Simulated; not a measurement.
**Sn3As2 and its competing phases**

All numbers below come from an electronic-structure code, DFT PBE, scalar-relativistic, plane waves, PAW. All cells share a 420 eV cutoff and Γ-centred k meshes spaced about 0.3 Å⁻¹ or finer (0.25 for metals, 2π included). No spin polarisation.

Formation energies are uncorrected and refer to the elements' standard structures at the same level. The references include grey tin.

These are static total energies at zero pressure. For metals, differences of a few meV/atom aren't resolved. In Sn4As3 R-3m an odd number of electrons in the primitive cell allows no gap without spin; a larger cell or a magnetic state could open one. The reference form of As is held partly by dispersion forces, which this level lacks.

The competitors are the elements and 3 reference phases of this chemical system (from databases or known types: Sn3As4, Sn4As3, SnAs), relaxed at the same level; other known phases may be missing.

The candidate was reached from: Bi2Te3 type (R-3m).

```
Sn As
1.0
     2.09155    1.20756    8.74370
    -2.09155    1.20756    8.74370
     0.00000   -2.41511    8.74370
Sn As
3 2
Cartesian
  0.0000 0.0000 20.7238
  0.0000 0.0000 0.0000
  0.0000 0.0000 5.5073
  0.0000 0.0000 15.7172
  0.0000 0.0000 10.5139
```

Question: Is it stable, and against what?

Answer: Too close to call. Its formation energy is -0.061 eV/atom. The lowest competing mixture at this composition is this:

```tsv
phase	space group	source	share of atoms	ΔE_f (eV/atom)
Sn	-	element	0.0667	0.000
Sn4As3	R-3m (No. 166)	Materials Project	0.9333	-0.074
```

The candidate matches no cell in the subsets of the Crystallography Open Database and the Materials Project at hand. It has the anti-tetradymite type.
